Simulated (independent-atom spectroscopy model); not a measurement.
Simulated: angle-resolved photoelectron peak ratio of a uniform film on a substrate, with effective attenuation lengths from TPP-2M inelastic mean free paths (nominal band gaps) corrected for elastic scattering by the single-scattering albedo, Dirac-Hartree-Slater cross sections, magic-angle geometry in the dipole approximation. Angles are from the surface normal. Film Ni (8.8 g/cm³) on InP (4.81 g/cm³), photon energy 5414.7 eV, peaks Ni 2s (film) and In 2p3/2 (substrate).

Attenuation lengths: 4.48 nm for the film peak in the film, 1.90 nm for the substrate peak in the film and 2.98 nm in the substrate.

**Question.** The model is R = R∞·[1 − exp(−d/(L_f cos θ))]/exp(−d/(L_s cos θ)), with L_f and L_s the lengths of the film and substrate peaks in the film, and R∞ = 0.7319 the ratio of the two bulk signals. How thick is the film?

```
emission angle (°)  film/substrate ratio
                 0                  15.2
                10                  16.1
                20                  19.4
                30                  27.0
                40                  46.7
                45                  68.7
                50                   113
                55                   217
```

**Answer.** d = 6.3 nm. At normal emission 1 − exp(−d/L_f) = 0.755 and exp(−d/L_s) = 0.0363, which gives R ≈ 15.2.
